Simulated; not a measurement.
According to LDA in a plane-wave PAW code, ZnS in the trigonal phase (R3m; Pearson symbol hR6) relaxes to a = 3.740 Å, c = 27.603 Å. Zn on 3a has 4 nearest neighbours from 2.29 Å (tetrahedral); Zn on 3a has 4 nearest neighbours from 2.29 Å (tetrahedral); Zn on 3a has 4 nearest neighbours from 2.29 Å (tetrahedral); S on 3a has 4 nearest neighbours from 2.29 Å (tetrahedral). Its formation energy from the elements is -0.84 eV/atom, with no fitted shifts.

It is gapped at this level: 2.17 eV (direct). The valence maximum lies at Γ and the conduction minimum at Γ. The electron mass is 0.16, 0.18, 0.18 mₑ (principal values).

An equation-of-state fit gives a bulk modulus of 86.1 GPa. Perturbation theory gives ε∞ = 6.11 (xx = yy), 6.20 (zz). Letting the ions move raises it to ε0 = 8.60 (xx = yy), 8.92 (zz). Born charges are Zn +1.87 to +1.89, S -1.88 e. Without the LO–TO term the highest mode at Γ lies at 43.1 meV.

The first step of the workflow began from a Materials Project structure, measured or hypothetical; the Crystallography Open Database files this formula in space group No. 160, but the cells were not matched. It is not the phase usual at ambient conditions (space group No. 186, 216). The LDA relaxation kept the symmetry of its start; of distortions, only those at the zone centre were tested. The references are the lowest solids computed at this level, not always the standard phases.

Potentials: the later of the program's two PAW sets.
